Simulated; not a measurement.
Ti$_{4}$HSe$_{8}$:
```
CELL_PARAMETERS angstrom
      7.03540     0.00000     0.00000
     -3.51770     6.09284     0.00000
      0.00000     0.00000     5.98666
ATOMIC_POSITIONS crystal
  Se 0.16614 0.83386 0.98925
  Se 0.16614 0.33227 0.98925
  Se 0.66773 0.83386 0.98925
  Se 0.66667 0.33333 0.97055
  Ti 0.82462 0.64924 0.23940
  Ti 0.82462 0.17538 0.23940
  Ti 0.33333 0.66667 0.24046
  Ti 0.35076 0.17538 0.23940
  Se 0.00000 0.00000 0.47736
  Se 0.00019 0.50009 0.50255
  Se 0.49991 0.99981 0.50255
  Se 0.49991 0.50009 0.50255
  H  0.00000 0.00000 0.72739
```

Relaxed with PBE+D3(BJ). Special points in fractions of this cell's reciprocal vectors: Γ (0.000, 0.000, 0.000); M (0.500, 0.000, 0.000); K (0.333, 0.333, 0.000); A (0.000, 0.000, 0.500); L (0.500, 0.000, 0.500); H (0.333, 0.333, 0.500).

Question: List the band energies nearest the Fermi level at these points for plane-wave PAW PBE+D3(BJ).

Answer: In eV from the Fermi level; about four levels below and three above (degenerate sets whole), none deeper than 8.9 eV; points with the same levels are listed once.

| k | below | above |
|---|---|---|
| Γ | -0.51 -0.12 -0.05 -0.05 | 0.23 0.23 0.39 0.39 |
| M | -1.39 -1.30 -1.08 -1.03 | 0.06 0.22 0.65 |
| K | -2.06 -1.37 -1.19 -1.06 | 0.24 0.41 0.50 |
| A | -0.31 -0.31 0.00 0.00 | 0.38 0.38 1.05 |
| L | -1.90 -1.71 -1.27 -1.03 | 0.09 0.27 0.60 |
| H | -2.02 -1.93 -1.74 -1.59 | 0.48 0.62 0.62 |

Space group P3m1. The cell is a constructed one: 1T-TiSe$_{2}$ intercalated with hydrogen, one H for four TiSe$_{2}$ units; neither database checked (COD, Materials Project) lists it. Whether it is the stable phase at ambient conditions was not checked. The cell was relaxed with PBE+D3(BJ) under the symmetry of its start; its stability against distortions is not shown here. The run is not spin-polarised. With an odd number of electrons in the cell and no spin polarisation, the count alone makes it a metal. Spin–orbit coupling is left out wherever it is not named.

Potentials: the later of the program's two PAW sets.
